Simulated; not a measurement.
Computed scan of one atom of the cell: CoPtO2 (delafossite type, space group R-3m)

Starting cell, CoPtO2 (delafossite type, space group R-3m):

```yaml
crystal:
  lattice:
    - [1.42684, 0.82379, 5.96805]
    - [-1.42684, 0.82379, 5.96805]
    - [0.00000, -1.64757, 5.96805]
  atoms:
    - { symbol: Pt, position: [0.00000, 0.00000, 0.00000] }
    - { symbol: Co, position: [0.50000, 0.50000, 0.50000] }
    - { symbol: O, position: [0.11235, 0.11235, 0.11235] }
    - { symbol: O, position: [0.88765, 0.88765, 0.88765] }
```

In this cell atom 3 (O, nearest neighbour Co at 1.913 Å; its periodic images, 2.9 Å or more away, move with it) is moved by s along Cartesian [110], unit vector (0.707, 0.707, 0.000); all other atoms and the cell stay fixed.

Level of theory: PBE (plane waves to 420 eV, PAW, scalar-relativistic). k mesh 13×13×13 (Γ-centred), Fermi-Dirac smearing 0.05 eV. E stands for the smeared free energy. Stress and pressure are positive under compression. With partly filled bands, energies and forces of such displacements shift with the k mesh and the smearing. F∥ is the force on the atom along that direction. F⊥ is the part of the force across the line. On this mesh the relaxed cell isn't quite at rest: it carries a pressure of -0.2 GPa (compression positive) at the zero of the scan. CoPtO2 is run without spin polarisation and with no Hubbard U. CoPtO2 was placed on the delafossite prototype; in this space group it isn't among the measured cells at hand, so whether it has been observed is unchecked. CoPtO2 was relaxed with its symmetry unable to fall. Spin-orbit coupling is left out, though Pt is heavy. ΔE is measured from the undisplaced structure.

| s (Å) | ΔE (meV/cell) | |F⊥| (eV/Å) | P (GPa) | F∥ (eV/Å) |
|---|---|---|---|---|
| -0.570 | 3193 | 9.715 | 29.9 | 11.891 |
| -0.456 | 1980 | 5.575 | 18.0 | 9.350 |
| -0.342 | 1067 | 2.818 | 9.3 | 6.666 |
| -0.228 | 453 | 1.147 | 3.7 | 4.155 |
| -0.114 | 108 | 0.274 | 0.7 | 1.941 |
| 0.000 | 0 | 0.008 | -0.2 | 0.000 |
| 0.114 | 99 | 0.259 | 0.6 | -1.684 |
| 0.228 | 372 | 1.012 | 2.8 | -3.059 |
| 0.342 | 778 | 2.269 | 6.0 | -3.956 |
| 0.456 | 1246 | 3.955 | 9.9 | -4.124 |
| 0.570 | 1701 | 5.688 | 14.1 | -3.860 |

Key numbers:

```
Item                                                                                                                                                  Result
--------------------------------------------------------  --------------------------------------------------------------------------------------------------
Energy at s = 0.570 Å                                                                                                                          1701 meV/cell
Force along the line at s = -0.570 Å                                                                                                               11.9 eV/Å
Symmetry of the curve                                                                                    not even: the negative side lies higher at ±0.570 Å
Shape of the curve                                                                            a single well with its minimum at or next to zero displacement
Force constant k = d²E/ds² at s = 0 (finite differences)                                                                                          15.9 eV/Å²
Harmonic estimate at the end of the scan                  ½ks² = 2587 meV/cell against the computed 1701 meV/cell, so the well is softer than harmonic there
```

(A displaced cell: forces are minus the slopes of the energy, force constants its curvatures, and phonons follow from these.)
